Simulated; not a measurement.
**La₂O₃ (P-3m1) at 4 levels of theory**

One geometry, relaxed with PBE; plane waves with PAW potentials, scalar-relativistic unless the row names spin-orbit coupling. No spin polarisation but for the spin–orbit row. Gaps are the least over mesh and band path; pressure is positive in compression, and isn't given for hybrids.

```yaml
crystal:
  lattice:
    - [3.94089, 0.00000, 0.00000]
    - [-1.97044, 3.41291, 0.00000]
    - [0.00000, 0.00000, 6.18658]
  atoms:
    - { symbol: La, position: [0.33333, 0.66667, 0.74734] }
    - { symbol: La, position: [0.66667, 0.33333, 0.25266] }
    - { symbol: O, position: [0.66667, 0.33333, 0.85466] }
    - { symbol: O, position: [0.33333, 0.66667, 0.14534] }
    - { symbol: O, position: [0.00000, 0.00000, 0.50000] }
```

| level | cutoff (eV) | k mesh | gap (eV) | pressure (GPa) |
| --- | --- | --- | --- | --- |
| PBE | 420 | 6×6×4 | 3.83 | 0.0 |

Task: What comes out on the same cell with r2SCAN, HSE06, PBE with spin-orbit coupling?

Result:
```json
{"level": "r2SCAN", "cutoff (eV)": "500", "k mesh": "6×6×4", "gap (eV)": "4.23", "pressure (GPa)": "-1.3"}
{"level": "HSE06", "cutoff (eV)": "420", "k mesh": "6×6×4", "gap (eV)": "5.29", "pressure (GPa)": "-"}
{"level": "PBE with spin-orbit coupling", "cutoff (eV)": "420", "k mesh": "6×6×4", "gap (eV)": "3.82", "pressure (GPa)": "0.0"}
```

Spin-orbit coupling matters for the bands of heavy elements and enters only rows that name it.

The cell was found from a structure generator's guess, not taken from experiment.

Wall-clock times with 5 atoms in the input, where recorded: PBE single point (2 runs), 3.5 to 40 s each; PBE cell relaxation, 25 s; r2SCAN single point, 59 s; PBE single point with spin-orbit coupling, 1.8 min; HSE06 single point, 25 min. They ran on one thread of Arm Neoverse V1. This isn't a like-for-like benchmark. The hosts were shared, and the program was a development build.
